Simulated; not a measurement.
**zincblende-structured AcSb**

Method: PBEsol, scalar-relativistic; no spin polarisation; PAW, 600 eV, Γ-centred 6×6×6 mesh, 0.05 eV Gaussian smearing. The datasets are the program's generated set soft_2.

```xyz
2
Lattice="0.0000 3.7124 3.7124 3.7124 0.0000 3.7124 3.7124 3.7124 0.0000" Properties=species:S:1:pos:R:3 pbc="T T T"
Ac    0.0000    0.0000    0.0000
Sb    1.8562    1.8562    1.8562
```

The structure was built from a prototype; whether the compound forms in it isn't claimed.

The cell above was scaled in volume, its shape and atoms being fixed by the lattice's symmetry. Energies are counted from the cell above.

Cell and atoms are those of this level's equilibrium.

```tsv
V (Å³/atom)	ΔE (meV/atom)	P from the stress (GPa)
49.118	8.86	1.44
50.141	2.14	0.68
51.164	0.00	0.00
52.188	2.01	-0.62
53.211	7.78	-1.18
```

Question: Do the energies and the pressures agree? Compare −ΔE/ΔV between neighbouring points (1 meV/Å³ = 0.1602 GPa) with the mean of their pressures.

Answer: 
```
interval (Å³/atom)  −ΔE/ΔV (GPa)  mean P (GPa)
    49.12 to 50.14           1.1           1.1
    50.14 to 51.16           0.3           0.3
    51.16 to 52.19          -0.3          -0.3
    52.19 to 53.21          -0.9          -0.9
```
They differ by 0.01 GPa at most.

Question: What do the two routes give for V0, B0 and B0′?

Answer: A third-order Birch–Murnaghan fit of the energies: V0 = 51.16 Å³/atom, B0 = 32 GPa, B0′ = 4.0. A polynomial of P in ln V, with B = −dP/d ln V at P = 0: V0 = 51.16 Å³/atom, B0 = 32 GPa, B0′ = 4.0.

B0·V0 = 32.5 GPa × 51.16 Å³ = 10.37 eV/atom sets the scale: near the minimum ΔE ≈ ½ B0 V0 x², with x = V/V0 − 1, and a pressure of 0.3 GPa squeezes the volume by about 1 %. At the ends of the curve: x = −4.0 % predicts 8.3 meV/atom and the run gives 8.9; x = +4.0 % predicts 8.3 meV/atom and the run gives 7.8. The curve is steeper than the parabola on the compressed side and flatter on the expanded side: the bulk modulus rises with pressure.

 Scalar-relativistic only: spin–orbit splittings of the heavy atoms' levels are missing.

Time and hardware: 5 of the runs behind this (PBEsol single point; inputs of 2 atoms) took 0.89 to 3.7 s of wall time each (median 0.91 s), on 4 threads of AMD EPYC 9R45 (Zen 5). Launch command: `dft run input.yaml --threads 4 --pin off --max-ram 4096MiB --backend cpu --events-out ev --progress --plain --runs-dir out`. The hosts were shared, and the program was a development build.
